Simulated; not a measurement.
Task: Each is relaxed and computed with PBEsol in a plane-wave PAW code. Which is the only metal?
(A) TaAs, CsCl type
(B) Sr3AsN, anti-perovskite
(C) B6As, R-3m (B on 18h, B on 18h, As on 6c)
(D) GaAs, P6_3mc (Ga on 2b, As on 2b, Ga on 2a, As on 2a)

Result: A, TaAs, CsCl type. TaAs: metal; Sr3AsN: gap 0.38 eV (direct); B6As: gap 2.62 eV (indirect); GaAs: gap 0.43 eV (direct). Constructed cells (a structure type filled with these elements, in neither database checked): TaAs, CsCl type. Built on a structure type that need not be the filed one of that space group: GaAs, P6_3mc (Ga on 2b, As on 2b, Ga on 2a, As on 2a). Not the usual ambient phase: TaAs, CsCl type; GaAs, P6_3mc (Ga on 2b, As on 2b, Ga on 2a, As on 2a). Standing as an ambient phase not checked: Sr3AsN, anti-perovskite; B6As, R-3m (B on 18h, B on 18h, As on 6c). All cells were relaxed under the symmetry of their starts (and spin orders); stability against distortions was not tested throughout. Rows with no word on spin ran without spin polarisation. Spin–orbit coupling is left out wherever it is not named.

Potentials: the later of the program's two PAW sets.
